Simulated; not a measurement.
Relaxed-ion elastic tensor of GaNi (CsCl type, space group No. 221) in GPa (Voigt order), DFT-PBEsol with PAW potentials; density 8.99 g/cm³, 11.86 Å³ per atom.

```
 197   165   165   0.0   0.0   0.0
 165   197   165   0.0   0.0   0.0
 165   165   198   0.0   0.0   0.0
 0.0   0.0   0.0  95.0   0.0   0.0
 0.0   0.0   0.0   0.0  95.0   0.0
 0.0   0.0   0.0   0.0   0.0  95.1
```

**Question.** Is the crystal mechanically stable?

**Answer.** Yes: the smallest eigenvalue of C is 31.9 GPa.

**Question.** Work out the Voigt, Reuss and Hill averages.

**Answer.** K_V = 176, K_R = 176, K_H = 176; G_V = 63.4, G_R = 32.0, G_H = 47.7 GPa.

**Question.** Give Young's modulus, Poisson's ratio, Pugh's ratio and the universal anisotropy index.

**Answer.** E = 9KG/(3K + G) = 131 GPa; ν = 0.38; K/G = 3.69 (ductile by the Pugh limit of 1.75); A_U = 5G_V/G_R + K_V/K_R − 6 = 4.92.

**Question.** Estimate the sound speeds and the Debye temperature.

**Answer.** v_l = √((K + 4G/3)/ρ) = 5160 m/s, v_t = √(G/ρ) = 2300 m/s, mean 2600 m/s; Θ = (h/k)(3n/4πV)^(1/3) v_m = 339 K.

Space group Pm-3m (CsCl type). A made-up cell: these elements were put on the sites of a structure type; the Crystallography Open Database files this formula in space group No. 221, but the cells were not matched. Whether it is the stable phase at ambient conditions was not checked. The cell was relaxed with PBEsol under the symmetry of its start; of distortions, only those at the zone centre were tested. The workflow began spin-polarised and lost its moments. As this level gives no gap, shear constants depend on the k-mesh and smearing (Fermi–Dirac, 0.1 eV here).

Potentials: the earlier of the program's two PAW sets. The files were generated under PBE; for other functionals the program regenerates the frozen cores, and for LDA and PBEsol the local potential too.
